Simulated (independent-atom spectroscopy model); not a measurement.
Simulated: angle-resolved photoelectron peak ratio of a uniform film on a substrate, with effective attenuation lengths from TPP-2M inelastic mean free paths (nominal band gaps) corrected for elastic scattering by the single-scattering albedo, Dirac-Hartree-Slater cross sections, magic-angle geometry in the dipole approximation. Angles are from the surface normal. Film Rh (10.97 g/cm³) on GaAs (5.32 g/cm³), photon energy 1486.7 eV, peaks Rh 3d5/2 (film) and Ga 2p3/2 (substrate).

Attenuation lengths: 1.30 nm for the film peak in the film, 0.537 nm for the substrate peak in the film and 0.826 nm in the substrate.

**Question.** The model is R = R∞·[1 − exp(−d/(L_f cos θ))]/exp(−d/(L_s cos θ)), with L_f and L_s the lengths of the film and substrate peaks in the film, and R∞ = 1.753 the ratio of the two bulk signals. How thick is the film?

```csv
emission angle (°),film/substrate ratio
0,12.5
10,13.1
20,15.1
30,19.7
40,30.2
45,40.8
50,59.8
55,98.6
```

**Answer.** d = 1.3 nm. At normal emission 1 − exp(−d/L_f) = 0.633 and exp(−d/L_s) = 0.0889, which gives R ≈ 12.5.
